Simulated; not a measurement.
BaTiO3 in space group P6_3/mmc (No. 194; Pearson symbol hP30) at seven volumes, PBEsol (plane waves, PAW), shape and atoms relaxed at each. One row is withheld.

```
V (Å³/atom)  P (GPa)  gap on the k-mesh (eV)
-----------  -------  ----------------------
11.789         18.05                    1.84
12.177             ?                       ?
12.566          5.06                    1.87
12.954          0.00                    1.84
13.343         -4.28                    1.81
13.732         -7.88                    1.79
14.120        -10.89                    1.76
```

Q: Fit the shown pressures and predict the withheld one.

A: P = (3/2)B₀(x^(7/2) − x^(5/2))[1 + (3/4)(B′ − 4)(x − 1)] with x = (V₀/V)^(2/3). Least squares on the six rows gives V₀ = 12.954 Å³/atom, B₀ = 154 GPa, B′ = 4.59. At V = 12.177, x = 1.0421 and P = 10.98 GPa. The run itself gave 11.02 GPa.

Q: Do the same for the gap.

A: A parabola in y = ln(V/V₀) gives E_g = 1.84 + (-0.5)y + (-6)y² eV (coefficients rounded); at y = -0.0619 the unrounded fit gives 1.86 eV. The run gave 1.88 eV.

The workflow started from a Materials Project entry (that database holds measured and hypothetical structures alike); the Crystallography Open Database files this formula in space group No. 194, but the cells were not matched. It is not the phase usual at ambient conditions (space group No. 99). The PBEsol relaxation kept the symmetry of its start; whether a distortion lowers the energy is not shown. The run is not spin-polarised. Scalar-relativistic: spin–orbit coupling is off unless named, which matters more the heavier the elements.

Potentials: the later of the program's two PAW sets.
